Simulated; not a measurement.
# TeH2O4, one structure, two calculations

Cell: a computed structure from the Materials Project (it need not be an observed phase), taken as it stands.

```cif
data_TeH2O4
_symmetry_space_group_name_H-M 'P2_1/c'
_symmetry_Int_Tables_number 14
_cell_length_a 5.8950
_cell_length_b 4.8531
_cell_length_c 5.2249
_cell_angle_alpha 90.000
_cell_angle_beta 116.148
_cell_angle_gamma 90.000
loop_
_atom_site_label
_atom_site_type_symbol
_atom_site_symmetry_multiplicity
_atom_site_Wyckoff_symbol
_atom_site_fract_x
_atom_site_fract_y
_atom_site_fract_z
Te Te 2 a 0.0000 0.5000 0.5000
H H 4 e 0.6084 0.2597 0.1980
O7 O 4 e 0.6634 0.3650 0.3760
O11 O 4 e 0.1107 0.1867 0.3585
```

One atom of each set is listed.

First run. Method: Kohn–Sham DFT, PBE, plane waves and PAW, scalar-relativistic, 420 eV cutoff, Γ-centred 4×4×5 k-points, Fermi–Dirac smearing 0.02 eV.

```csv
site,V_zz (10²¹ V/m²),η
Te,-10.38,0.27
H,3.61,0.11
O7,-13.83,0.80
O11,15.04,0.54
```

Second run. The same atoms and settings, except that spin–orbit coupling is included (fully relativistic PAW files).

(1) Given the first result, estimate the second.

Results:

(1) 

```
site    V_zz     η  change of V_zz
  Te  -10.36  0.27           +0.02
   H    3.61  0.11            0.00
  O7  -13.85  0.80           -0.02
 O11   15.07  0.54           +0.03
```

The largest change of V_zz is on O11, from 15.04 to 15.07.

At this cell the PBE pressure is 9 GPa, so with PBE the cell would grow if it were relaxed. The entry's cell may itself be off.
For the first run: The largest force is 0.6 eV/Å, so the atoms aren't at the calculated equilibrium and relaxing them would move these values.
For the second run: The largest force is 0.6 eV/Å, so the atoms aren't at the calculated equilibrium and relaxing them would move these values.

Cost: of two timed runs behind this (inputs of 14 atoms), the shorter needed 18 s of wall time and the longer 2.4 min, on one thread of Arm Neoverse V2. Launch command: `dft run input.yaml --threads 1 --pin off --max-ram 2560MiB --backend cpu --events-out ev --progress --plain --runs-dir out`. The hosts were shared with other jobs. The program was a development build.
